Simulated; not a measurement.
Input file for the program:

Input:
```yaml
crystal:
  lattice:
    - [8.4967085599, 0.0, 0.0]
    - [-4.2483542799, 7.3583654614, 0.0]
    - [0.0, 0.0, 6.4409268898]
  atoms:
    - { symbol: Y, position: [0.0, 0.7570852356, 0.75] }
    - { symbol: Y, position: [0.0, 0.2429147644, 0.25] }
    - { symbol: Y, position: [0.2429147644, 0.0, 0.25] }
    - { symbol: Y, position: [0.7570852356, 0.0, 0.75] }
    - { symbol: Y, position: [0.2429147644, 0.2429147644, 0.75] }
    - { symbol: Y, position: [0.7570852356, 0.7570852356, 0.25] }
    - { symbol: Y, position: [0.3333333333, 0.6666666667, 0.5] }
    - { symbol: Y, position: [0.6666666667, 0.3333333333, 0.5] }
    - { symbol: Y, position: [0.6666666667, 0.3333333333, 0.0] }
    - { symbol: Y, position: [0.3333333333, 0.6666666667, 0.0] }
    - { symbol: Ge, position: [0.3930047475, 0.0, 0.75] }
    - { symbol: Ge, position: [0.6069952525, 0.0, 0.25] }
    - { symbol: Ge, position: [0.3930047475, 0.3930047475, 0.25] }
    - { symbol: Ge, position: [0.6069952525, 0.6069952525, 0.75] }
    - { symbol: Ge, position: [0.0, 0.3930047475, 0.75] }
    - { symbol: Ge, position: [0.0, 0.6069952525, 0.25] }
kpoints:
  mp_grid: { grid: [6, 6, 7] }
  band_path:
    path:
      - [[0.0, 0.0, 0.0], [0.5, 0.0, 0.0], [0.3333333333, 0.3333333333, 0.0], [0.0, 0.0, 0.0], [0.0, 0.0, 0.5], [0.5, 0.0, 0.5], [0.3333333333, 0.3333333333, 0.5], [0.0, 0.0, 0.5]]  # Γ-M-K-Γ-A-L-H-A
      - [[0.5, 0.0, 0.5], [0.5, 0.0, 0.0]]  # L-M
      - [[0.3333333333, 0.3333333333, 0.5], [0.3333333333, 0.3333333333, 0.0]]  # H-K
    npoints: 7
hamiltonian:
  xc: r2scan
  pseudopotentials: { paw: { folder: ./paw }, kind: paw }
scf:
  n_extra_bands: 32
  convergence: { dr2_threshold: 0.0000000001 }
  occupations: { method: gaussian, width: 0.05 }
checkpoint: { write: metal.run }
output:
  forces: true
  stress: true
  eigenvalues: true
  cutoff_correction: 700 eV
  dos:
    e_range: [-15.0, 12.0]
    de: 0.05
    nscf_kmesh: { grid: [9, 9, 10] }
    projected: { site_lists: { cell: [Ge, Y] } }
```

Output (shortened):

```
Pseudopotential: Y, paw, valence charge 11
Pseudopotential: Ge, paw, valence charge 14
Functional definition: r2SCAN
Crystal: 16 atoms, lattice volume = 402.699 Å³
Basis set: ecut = 500 eV, 10259 PW (Γ), exchange–correlation on 256×256×192 points (64 copies of the dense FFT grid, shifted against one another)
Bands: 129, of which v1, the nominal top of the filled ones, is band 97 counted from 1 (96 counted from 0)
Symmetry: 24 space group operations
Space group: P63/mcm (ITA 193), of the structure as read, at distance tolerance 7.4e-5 Å
k-points: 28 of 252
SCF iter   1: F=—  HF=-64429.693714 eV  |F-HF|=—  |Δ(HF+E_count)|=         —  Δρ=3.40e-2  dr2=6.06e0  dr2_τ=8.41e-2  ethr=3.10e-3  ⟨swp⟩=6.0  Hψ=12417  notcnv=0  defer=92
preconditioner: auto → Kerker (q_TF=auto, 2.416 Å⁻¹)
SCF iter   2: F=—  HF=-64429.894838 eV  |F-HF|=—  |Δ(HF+E_count)|=   2.01e-1  Δρ=1.99e-2  dr2=2.06e0  dr2_τ=1.75e-2  ethr=3.10e-3  ⟨swp⟩=2.0  Hψ=5945  notcnv=0  defer=676
SCF iter   3: F=—  HF=-64430.035868 eV  |F-HF|=—  |Δ(HF+E_count)|=   1.41e-1  Δρ=7.11e-3  dr2=3.29e-1  dr2_τ=5.69e-3  ethr=1.06e-3  ⟨swp⟩=2.1  Hψ=5084  notcnv=0  defer=678
SCF iter   4: F=—  HF=-64429.977752 eV  |F-HF|=—  |Δ(HF+E_count)|=   5.81e-2  Δρ=2.67e-3  dr2=5.53e-2  dr2_τ=1.10e-3  ethr=1.69e-4  ⟨swp⟩=2.1  Hψ=6292  notcnv=0  defer=691
SCF iter   5: F=—  HF=-64429.979887 eV  |F-HF|=—  |Δ(HF+E_count)|=   2.14e-3  Δρ=7.35e-4  dr2=7.88e-3  dr2_τ=1.38e-4  ethr=2.85e-5  ⟨swp⟩=2.0  Hψ=4305  notcnv=0  defer=700
SCF iter   6: F=—  HF=-64429.979719 eV  |F-HF|=—  |Δ(HF+E_count)|=   1.68e-4  Δρ=2.78e-4  dr2=5.27e-4  dr2_τ=7.88e-6  ethr=4.06e-6  ⟨swp⟩=2.0  Hψ=3677  notcnv=0  defer=700
SCF iter   7: F=—  HF=-64429.979707 eV  |F-HF|=—  |Δ(HF+E_count)|=   1.14e-5  Δρ=6.51e-5  dr2=4.85e-5  dr2_τ=1.20e-6  ethr=2.72e-7  ⟨swp⟩=2.0  Hψ=5415  notcnv=0  defer=696
SCF iter   8: F=—  HF=-64429.979702 eV  |F-HF|=—  |Δ(HF+E_count)|=   4.78e-6  Δρ=2.60e-5  dr2=5.57e-6  dr2_τ=1.33e-7  ethr=2.50e-8  ⟨swp⟩=3.0  Hψ=5516  notcnv=0  defer=696
SCF iter  12: F=-64429.980165 eV  HF=-64429.980165 eV  |F-HF|=7.28e-12  |Δ(HF+E_count)|=  3.57e-10  Δρ=1.04e-7  dr2=6.28e-11  dr2_τ=4.03e-12  ethr=1.00e-12  ⟨swp⟩=11.3  Hψ=17008  notcnv=0
SCF 1 converged in 12 iterations: F = -64429.980165 eV  dr2 = 6.28e-11
NSCF: frozen V_eff on 66 k-points
NSCF: frozen V_eff on 72 k-points
SCF converged after 12 iterations
Free energy (F): -64429.980165 eV
Harris-Foulkes:  -64429.980165 eV  (|F-HF|=7.28e-12)
Internal energy: -64429.970141 eV  (E = F + TS)
E sigma→0 (E₀):  -64429.975153 eV
Entropy (-TS):   -0.010024 eV (-0.626 meV/atom)
Estimated correction to a cutoff of 700 eV: -0.020546 eV
Fermi energy:    10.892534 eV
--- Per-component energies (eV) ---
  E_band       = -1834.453528
  E_kinetic    = 3719.253768
  E_local      = -18843.765599  (includes V_loc(G=0)·N_el)
  E_nonlocal   = 1565.476843
  E_hartree    = 8221.707442
  E_xc         = -2141.423076
  E_vxc        = -2719.075847  (∫ρ·V_xc dr)
  E_paw        = -40469.890737  (= ΣΔE_a)
  E_vpaw       = -2145.820137  (= ΣTr[D̂ρ^β])
  E_aug_tail   = 0.000026  (compensation charges beyond the density's cutoff)
  E_vtau       = 146.062608  (kinetic-family band-sum trace: ∫τ·v_τ [+ j·A + Jᵃ·Aᵃ] dr)
  E_ewald      = -16473.274718
  E_core_change = -8.054089  (= ΣΔE_core)
  E_smearing   = -0.010024  (= −TS)
  E_closure    = 0.000000  (closes the sum)
  Σ components = -64429.980165   (vs F -64429.980165, Δ=0.00e0)
  [band-id]    e_kinetic+e_local+e_nonlocal+2·e_hartree+e_vxc+e_vpaw+e_augmentation_tail+e_vtau = -1834.453455   (vs E_band -1834.453528, Δ=7.32e-5)
--- Forces (eV/Å), atoms counted from 1 ---
  atom   1  Y     -0.00000727     0.00001259     0.00000000
  atom   2  Y      0.00000727    -0.00001259     0.00000000
  atom   3  Y     -0.00001453     0.00000000     0.00000000
  atom   4  Y      0.00001453     0.00000000     0.00000000
  atom   5  Y     -0.00000727    -0.00001259     0.00000000
  atom   6  Y      0.00000727     0.00001259     0.00000000
  atom   7  Y      0.00000000     0.00000000     0.00000000
  atom   8  Y      0.00000000     0.00000000     0.00000000
  atom   9  Y      0.00000000     0.00000000     0.00000000
  atom  10  Y      0.00000000     0.00000000     0.00000000
  atom  11  Ge     0.00005939     0.00000000     0.00000000
  atom  12  Ge    -0.00005939     0.00000000     0.00000000
  atom  13  Ge     0.00002969     0.00005143     0.00000000
  atom  14  Ge    -0.00002969    -0.00005143     0.00000000
  atom  15  Ge    -0.00002969     0.00005143     0.00000000
  atom  16  Ge     0.00002969    -0.00005143     0.00000000
  max |Σ_I F_I| component: 1.04e-17 eV/Å
--- Stress (GPa, compression-positive) ---
        0.001287       0.000000       0.000000
        0.000000       0.001287       0.000000
        0.000000       0.000000      -0.002556
  P = ⅓ Tr σ = 0.0000 GPa (0.000 kbar)
--- Band table (eV; the first three rows and the last of 28) ---
  k-point 0: bands = ["-33.4381", "-33.4104", "-33.3995", "-33.3966", "-33.3966", "-33.3925", "-33.3868", "-33.3868", "-33.3296", "-33.3292", "-13.4660", "-13.4471", "-13.4471", "-13.4438", "-13.4436", "-13.4436", "-13.4428", "-13.4428", "-13.4284", …
  k-point 1: bands = ["-33.4354", "-33.4065", "-33.4008", "-33.3961", "-33.3961", "-33.3902", "-33.3873", "-33.3873", "-33.3333", "-33.3333", "-13.4567", "-13.4470", "-13.4470", "-13.4460", "-13.4460", "-13.4417", "-13.4411", "-13.4411", "-13.4289", …
  k-point 2: bands = ["-33.4283", "-33.4048", "-33.3953", "-33.3948", "-33.3948", "-33.3886", "-33.3886", "-33.3833", "-33.3447", "-33.3435", "-13.4482", "-13.4482", "-13.4472", "-13.4472", "-13.4402", "-13.4402", "-13.4393", "-13.4378", "-13.4342", …
  k-point 27: bands = ["-33.4116", "-33.4072", "-33.3999", "-33.3999", "-33.3941", "-33.3941", "-33.3719", "-33.3719", "-33.3583", "-33.3583", "-13.4496", "-13.4480", "-13.4431", "-13.4431", "-13.4403", "-13.4403", "-13.4310", "-13.4310", "-13.4304", …
```

Cost: around 14 core-minutes (rough) on shared cores.

Space group P6_3/mcm. The workflow started from a Materials Project entry (that database holds measured and hypothetical structures alike); the Crystallography Open Database copy checked does not list it. Its standing as an ambient phase is unchecked. The r²SCAN relaxation kept the symmetry of its start; its stability against distortions is not shown here. The run is not spin-polarised. Spin–orbit coupling is left out wherever it is not named.

Potentials: the earlier of the program's two PAW sets. The files were generated under PBE; for other functionals the program regenerates the frozen cores, and for LDA and PBEsol the local potential too.

The program is a plane-wave DFT code.
